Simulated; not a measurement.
## Is this BiAsS stable against decomposition?

These are results of DFT PBE, scalar-relativistic, plane waves, PAW, not measurements. Settings: cutoff 420 eV, Γ-centred meshes spaced at most about 0.3 Å⁻¹, and about 0.25 Å⁻¹ or finer for metals (2π included), Gaussian smearing. No spin polarisation.

The zero of energy is the elements' standard structures at the same level; no fitted shifts are applied.

Temperature and zero-point effects are left out. Weakly bound directions are ill-defined at this level, which has no dispersion term (Bi2S3 Pnma). Spin–orbit coupling, which can matter for Bi, is left out. The reference forms of As and S are held partly by dispersion forces, which this level lacks.

The competitors are the elements and 10 reference phases of this chemical system (from databases or known types, among them As2S3, As4S3, As4S5, As8S9, AsS, Bi2S, Bi2S3, Bi3As), relaxed at the same level; other known phases may be missing.

The candidate was reached from: BaZnSi type (P6_3/mmc).

```
Bi As S
1.0
     5.12194    0.00000    0.00000
    -2.56097    4.43573    0.00000
     0.00000    0.00000    5.94153
Bi As S
2 2 2
Direct
  0.33333 0.66667 0.75000
  0.66667 0.33333 0.25000
  0.66667 0.33333 0.75000
  0.33333 0.66667 0.25000
  0.00000 0.00000 0.50000
  0.00000 0.00000 0.00000
```

**Question.** Is it stable, and against what?

**Answer.** Not stable. Its formation energy is 0.355 eV/atom. The lowest competing mixture at this composition is this:

| phase | space group | source | share of atoms | ΔE_f (eV/atom) |
| --- | --- | --- | --- | --- |
| Bi | - | element | 0.1111 | -0.0015 |
| As | - | element | 0.3333 | -0.0010 |
| Bi2S3 | Pnma (No. 62) | Materials Project | 0.5556 | -0.362 |

The lowest database cells of Bi (-0.0015) and As (-0.0010) lie slightly below the reference, hence the non-zero entries.

The mixture lies at -0.202 eV/atom, and the candidate lies 0.56 eV/atom above it. The candidate matches no cell in the subsets of the Crystallography Open Database and the Materials Project at hand. The margin is far too high for a likely synthesis.
